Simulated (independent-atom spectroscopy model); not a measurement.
Simulated ion backscattering from a thin film (Rutherford cross sections with L'Ecuyer screening, mean atomic weights, no energy loss or resonances); ideal resolution, and atoms about as light as the ion give no peak. Conditions: 2.3 MeV ⁴He ions, scattering angle 170°.

Problem. Every element of the compound shows at least one peak. Which elements are present, and in what ratio?

| energy (keV) | relative intensity |
| --- | --- |
| 834 | 36.0 |
| 1271 | 41.3 |
| 1545 | 100.0 |

In this model the signal per atom, relative to the largest, is 0.144 for the peak at 834, 0.413 for the peak at 1271, 1.00 for the peak at 1545.

Solution. Ca₂Al₂O₅. Assignments: 834 O, 1271 Al, 1545 Ca. Intensity over signal per atom gives O 36.0/0.144 ≈ 250, Al 41.3/0.413 ≈ 100, Ca 100.0/1.00 ≈ 100, in the ratio 5 : 2 : 2.
